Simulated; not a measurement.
**SnSe5 and its competing phases**

Level of theory: DFT PBE, scalar-relativistic, plane waves, PAW. Settings: cutoff 420 eV, Γ-centred meshes spaced at most about 0.3 Å⁻¹, and about 0.25 Å⁻¹ or finer for metals (2π included), Gaussian smearing. No spin polarisation.

Energies over the elements count from the elements' standard structures at the same level, with no fitted energy shifts. The references include grey tin.

These are static total energies at zero pressure. No dispersion correction is applied, so the spacing and binding between layers, chains or molecules are poorly described (SnSe2 P-3m1). The reference form of Se is held partly by dispersion forces, which this level lacks.

The competitors are the elements and 3 reference phases of this chemical system (from databases or known types: Sn3Se, SnSe, SnSe2), relaxed at the same level; other known phases may be missing.

The candidate was reached from: La5Mg type (P-62m).

```cif
data_structure
_symmetry_space_group_name_H-M 'P-62m'
_symmetry_Int_Tables_number 189
_cell_length_a 6.4725
_cell_length_b 6.4725
_cell_length_c 3.9140
_cell_angle_alpha 90.000
_cell_angle_beta 90.000
_cell_angle_gamma 120.000
_cell_volume 142.00
loop_
_atom_site_label
_atom_site_type_symbol
_atom_site_symmetry_multiplicity
_atom_site_Wyckoff_symbol
_atom_site_fract_x
_atom_site_fract_y
_atom_site_fract_z
_atom_site_occupancy
Sn1 Sn 1 b 0.00000 0.00000 0.50000 1
Se1 Se 2 d 0.33333 0.66667 0.50000 1
Se2 Se 3 f 0.00000 0.65042 0.00000 1
```

Problem. Where does it stand against these competitors?

Solution. Not stable. Its formation energy is 0.183 eV/atom. The lowest competing mixture at this composition is this:

```tsv
phase	space group	source	share of atoms	ΔE_f (eV/atom)
Se	-	element	0.5000	0.000
SnSe2	P-3m1 (No. 164)	COD	0.5000	-0.342
```

The mixture lies at -0.171 eV/atom, and the candidate lies 0.35 eV/atom above it. The candidate matches no cell in the subsets of the Crystallography Open Database and the Materials Project at hand. The margin is far too high for a likely synthesis.
